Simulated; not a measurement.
**Which starts lead to the lowest TbW cell?**

The calculation used an electronic-structure code, DFT PBE, scalar-relativistic, plane waves, PAW, and for the lanthanide a 4f-in-core norm-conserving potential. Each cell gets a short relaxation within its symmetry: 690 eV, a coarse mesh through Γ, smearing of 0.2 eV, at most 16 steps to 0.08 eV/Å and 0.8 GPa. No spin polarisation. Energies are free energies per atom, good to about 0.1 eV/atom between metallic cells, end volumes are rough, and groups of ends are read at 0.1 Å.

The candidates are structure types from databases with the species swapped and random cells on Wyckoff sites, with guessed sizes.

| # | made from | sites | V start (Å³/atom) |
| --- | --- | --- | --- |
| 1 | random sites (I4mm) | Tb 4b; W 2a, 2a | 26.5 |
| 2 | random sites (Imm2) | Tb 2b; W 2b | 23.7 |
| 3 | random sites (Fm-3m) | Tb 4a; W 4b | 24.0 |
| 4 | random sites (P6/mmm) | Tb 1b; W 1a | 24.3 |
| 5 | ZnIr cell (P-6m2) | Tb 1f; W 1a | 20.9 |
| 6 | CaSi cell (Cmcm) | Tb 4c; W 4c | 26.3 |
| 7 | random sites (P6_3/mmc) | Tb 2a; W 2d | 23.9 |
| 8 | BN cell (P6_3/mmc) | Tb 2d; W 2b | 22.4 |
| 9 | random sites (Imma) | Tb 4b; W 4d | 20.8 |
| 10 | MgNi cell (R-3m) | Tb 3a, 6c; W 9d | 22.9 |
| 11 | random sites (P4mm) | Tb 2c; W 1b, 1b | 25.9 |
| 12 | HgBr cell (I4/mmm) | Tb 4e; W 4e | 21.4 |
| 13 | NbRh cell (P4/mmm) | Tb 1a; W 1d | 23.1 |
| 14 | random sites (I-4m2) | Tb 2b, 4f; W 4e, 2d | 22.3 |
| 15 | random sites (R-3m) | Tb 3b; W 3a | 26.1 |
| 16 | random sites (P4mm) | Tb 1a, 1b; W 2c | 26.3 |
| 17 | random sites (P4/mmm) | Tb 2h; W 1a, 1b | 21.9 |
| 18 | random sites (P-6m2) | Tb 1b; W 1c | 24.5 |
| 19 | InPb cell (R-3m) | Tb 3a; W 3b | 22.4 |
| 20 | random sites (I4/mmm) | Tb 2a; W 2b | 24.1 |
| 21 | GaP cell (F-43m) | Tb 4a; W 4d | 22.8 |
| 22 | HCl cell (Fmmm) | Tb 4b; W 4a | 22.9 |
| 23 | EuAs cell (P-6m2) | Tb 1b, 1c; W 2i | 22.9 |
| 24 | TlHg cell (Pm-3m) | Tb 1b; W 1a | 20.8 |
| 25 | YbSn cell (P4/mmm) | Tb 1d; W 1a | 23.0 |
| 26 | MgSn cell (P-6m2) | Tb 1a; W 1f | 23.3 |
| 27 | random sites (P6/mmm) | Tb 1a; W 1b | 23.6 |
| 28 | random sites (Cmm2) | Tb 2a; W 2a | 25.5 |
| 29 | TaN cell (P-62m) | Tb 2d, 1a; W 3f | 18.2 |
| 30 | InBi cell (F-43m) | Tb 4d; W 4a | 29.0 |
| 31 | AgAu cell (P-6m2) | Tb 1b; W 1e | 18.8 |
| 32 | VIr cell (Cmmm) | Tb 4g; W 4j | 21.1 |
| 33 | MgGa cell (Pmmn) | Tb 2b; W 2a | 24.6 |
| 34 | random sites (I4/mmm) | Tb 2b; W 2a | 26.8 |

Problem. What does the screen give?

Solution. The lowest end has space group R-3m (No. 166) and 22.3 Å³/atom; only candidate 10 reaches it. The lowest start before relaxing, candidate 10, is that one. 1 other end lies within 0.1 eV/atom of it, so the top isn't resolved yet.

| # | E start (eV/atom) | E end (eV/atom) | end group | V end (Å³/atom) | finished | same end as |
| --- | --- | --- | --- | --- | --- | --- |
| 10 | 0.09 | 0.00 | R-3m | 22.3 | yes | - |
| 6 | 0.18 | 0.06 | Cmcm | 24.3 | yes | - |
| 32 | 0.64 | 0.16 | Cmmm | 23.0 | yes | - |
| 33 | 0.64 | 0.29 | Pmmn | 21.3 | yes | - |
| 25 | 0.53 | 0.32 | P4/mmm | 20.9 | yes | - |
| 13 | 0.51 | 0.33 | P4/mmm | 20.9 | yes | 25 |
| 1 | 1.32 | 0.33 | I4/mmm | 23.0 | yes | - |
| 23 | 0.98 | 0.40 | P6_3/mmc | 26.4 | yes | - |
| 29 | 2.38 | 0.40 | P6/mmm | 24.4 | stopped early | - |
| 5 | 0.55 | 0.44 | P-6m2 | 20.9 | yes | - |
| 31 | 0.61 | 0.44 | P-6m2 | 20.9 | yes | 5 |
| 26 | 0.71 | 0.44 | P-6m2 | 20.9 | yes | 5 |
| 18 | 0.61 | 0.44 | P-6m2 | 20.9 | yes | 5 |
| 19 | 0.48 | 0.45 | R-3m | 20.9 | yes | - |
| 17 | 1.18 | 0.48 | P4/mmm | 21.7 | yes | - |
| 16 | 1.28 | 0.52 | P4/mmm | 21.7 | yes | - |
| 15 | 1.03 | 0.52 | Pm-3m | 21.4 | yes | - |
| 24 | 0.54 | 0.53 | Pm-3m | 21.7 | yes | 15 |
| 7 | 1.54 | 0.54 | P6_3/mmc | 21.0 | stopped early | - |
| 9 | 2.36 | 0.55 | Imma | 20.2 | stopped early | - |
| 14 | 2.76 | 0.66 | I-4m2 | 21.7 | yes | - |
| 12 | 1.42 | 0.80 | I4/mmm | 25.4 | yes | - |
| 27 | 0.85 | 0.81 | P6/mmm | 21.8 | yes | - |
| 2 | 1.75 | 0.81 | Immm | 22.7 | yes | - |
| 28 | 3.30 | 0.81 | Cmmm | 21.8 | yes | 27 |
| 4 | 2.41 | 0.82 | P6/mmm | 21.7 | yes | 27 |
| 8 | 9.39 | 0.84 | P6_3/mmc | 24.7 | stopped early | - |
| 11 | 3.55 | 1.13 | P4/mmm | 36.7 | yes | - |
| 3 | 1.37 | 1.37 | Fm-3m | 24.5 | yes | - |
| 22 | 1.50 | 1.37 | Fm-3m | 24.4 | yes | 3 |
| 34 | 2.76 | 1.37 | Fm-3m | 24.4 | yes | 3 |
| 20 | 1.60 | 1.37 | Fm-3m | 24.5 | yes | 3 |
| 21 | 3.21 | 2.65 | F-43m | 32.0 | yes | - |
| 30 | 2.69 | 2.65 | F-43m | 32.7 | yes | 21 |

Energies count from the lowest end; groups are read at 0.1 Å. Cells stopped early, at the step cap or the time limit, are upper bounds. Ends are matched loosely, so a merged end can be a slightly distorted copy, and ends listed apart can be strained forms of one structure.

These runs have no spin–orbit coupling, which can matter for W. The runs shown took about 18 CPU minutes on Intel(R) Xeon(R) 6975P-C (Granite Rapids), a shared host. Some types were kept out of the candidates beforehand, so the set may lack a known form.

The lanthanide is trivalent by construction, without f bands, f moments or other valences.
